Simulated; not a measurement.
Data:

BeS:
```
CELL_PARAMETERS angstrom
      3.41151     0.00000     0.00000
     -1.70576     2.95446     0.00000
      0.00000     0.00000     5.62446
ATOMIC_POSITIONS crystal
  Be 0.33333 0.66667 0.99946
  S  0.66667 0.33333 0.12554
  Be 0.66667 0.33333 0.49946
  S  0.33333 0.66667 0.62554
```

This is the PBEsol-relaxed structure. Tensor components refer to the Cartesian frame of this cell.

Q: All from the unnamed program at the PBEsol level (PAW), unless another level is named. Give the Debye temperature from the elastic constants.

A: 709 K.

Q: Predict the elastic constants (relaxed ions, GPa).

A: C11 = 191, C12 = 57.1, C13 = 39.2, C33 = 220, C44 = 54.5.

Space group P6_3mc (wurtzite). The start of the workflow was typed in or built on a structure type; neither database checked (COD, Materials Project) lists it. COD files the formula under space group No. 216, so this cell is another polymorph or a model. Whether it is the stable phase at ambient conditions was not checked. The cell was relaxed with PBEsol under the symmetry of its start; phonons on a q-mesh show no instability.

Potentials: the earlier of the program's two PAW sets. The files were generated under PBE; for other functionals the program regenerates the frozen cores, and for LDA and PBEsol the local potential too.
